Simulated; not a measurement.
Total density of states per atom from PBEsol in a plane-wave PAW code, in 0.25 eV bins, energy from the Fermi level:

(E (eV), states/eV/atom): (-5.55, 0.00); (-5.30, 0.06); (-5.05, 0.26); (-4.80, 2.35); (-4.55, 0.00); (-4.30, 0.00); (-4.05, 0.00); (-3.80, 0.00); (-3.55, 0.00); (-3.30, 0.00); (-3.05, 0.00); (-2.80, 0.00); (-2.55, 0.05); (-2.30, 0.19); (-2.05, 0.60); (-1.80, 0.67); (-1.55, 0.74); (-1.30, 0.62); (-1.05, 0.93); (-0.80, 1.34); (-0.55, 1.57); (-0.30, 1.89); (-0.05, 1.00); (0.20, 1.14); (0.45, 1.32); (0.70, 1.23); (0.95, 0.98); (1.20, 1.07); (1.45, 1.01); (1.70, 1.48); (1.95, 1.67); (2.20, 4.08)

Problem. Pick the material that matches.
A) La2B, R-3m (La on 6c, B on 3a)
B) AlBN2, P3m1 (B on 1b, N on 1b, Al on 1c, N on 1c)
C) Re2B, P4/nmm (Re on 2a, Re on 2c, B on 2c)
D) Hf2GeB2, P-6m2 (Hf on 2h, Ge on 1a, B on 1b, B on 1f)

Solution. A, La2B, R-3m (La on 6c, B on 3a). Within 0.5 eV of the Fermi level: La 5d 60 %, B 2p 23 %, La 4f 7 %, La 6s 5 %. Projections are on Löwdin-orthogonalised atomic valence shells; empty p or d shells of many metals are not among them.

The start of the workflow was typed in or built on a structure type; neither database checked (COD, Materials Project) lists it. Its standing as an ambient phase is unchecked. The cell was relaxed with PBEsol under the symmetry of its start; whether a distortion lowers the energy is not shown. Its formation energy is positive at this level, so the cell may be metastable or incomplete. Spin–orbit coupling is left out wherever it is not named.

Potentials: the earlier of the program's two PAW sets. The files were generated under PBE; for other functionals the program regenerates the frozen cores, and for LDA and PBEsol the local potential too.
